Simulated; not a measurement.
Here is the system:

SrP:
Space group P-62m (No. 189); a = b = 8.0768 Å, c = 6.0511 Å, α = β = 90.00°, γ = 120.00°

| atom | site | symmetry | x | y | z |
|---|---|---|---|---|---|
| Sr | 3g | m2m | 0.3598 | 0.3598 | 0.5000 |
| Sr | 3f | m2m | 0.0000 | 0.3051 | 0.0000 |
| P | 4h | 3.. | 0.3333 | 0.6667 | 0.1912 |
| P | 2e | 3.m | 0.0000 | 0.0000 | 0.3138 |

This is the r²SCAN-relaxed structure.

Question: All from r²SCAN in a plane-wave PAW code, unless another level is named. Give the Bader charges.

Answer: Sr +1.40 to +1.43, P -1.42 to -1.41 e.

The first step of the workflow began from a Materials Project structure, measured or hypothetical; the Crystallography Open Database files this formula in space group No. 189, but the cells were not matched. Whether it is the stable phase at ambient conditions was not checked. Symmetry was held in the r²SCAN relaxation; whether a distortion lowers the energy is not shown.

Potentials: the later of the program's two PAW sets.
